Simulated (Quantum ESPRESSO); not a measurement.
# CaCl$_{2}$ (changed cell): field gradients at the nuclei

```yaml
crystal:
  lattice:
    - [0.00000, 3.33820, 3.38852]
    - [3.33820, 0.00000, 3.38852]
    - [3.33820, 3.33820, 0.00000]
  atoms:
    - { symbol: Ca, position: [0.00000, 0.00000, 0.00000] }
    - { symbol: Cl, position: [0.25000, 0.25000, 0.25000] }
    - { symbol: Cl, position: [0.75000, 0.75000, 0.75000] }
```
The cell was made here from a computed Materials Project entry: strained by +1 % along the cube axis and by -0.5 % across it, atoms relaxed (PBE without dispersion, pw.x of a modified build of Quantum ESPRESSO, symmetry kept). The parent is CaCl2 in Fm-3m; whether this form has been observed was not checked. Stability against distortions was not tested.

Principal values are ordered |Vxx| ≤ |Vyy| ≤ |Vzz|, η = (Vxx − Vyy)/Vzz, and C_Q = eQVzz/h is given by its size. Cores are frozen. Against all-electron runs on small test molecules, this scheme's |Vzz| missed by −3 to −9 % on Cl. Static lattice: thermal averaging is not included.

Quadrupole moments taken as inputs (sizes, barn, from the tables of PySCF and pymatgen): ⁴³Ca 0.0408, ³⁵Cl 0.0817.

**Question.** What do the calculations give at each independent site (field gradients by a PBE PAW density (pw.x of Quantum ESPRESSO, JTH datasets) with the all-electron reconstruction of Petrilli and co-workers, 25 Ha, k-mesh 6×6×6 through Γ)?

**Answer.** 
```
site             site symmetry  Vzz (10²¹ V/m²)   η_Q        ∣C_Q∣ (MHz)
---------------  -------------  ---------------  ----  -----------------
Ca (atom 1)              4/mmm        under 0.2     –  under 0.19 (⁴³Ca)
Cl (atoms 2, 3)           -4m2             0.53  0.00        1.04 (³⁵Cl)
```
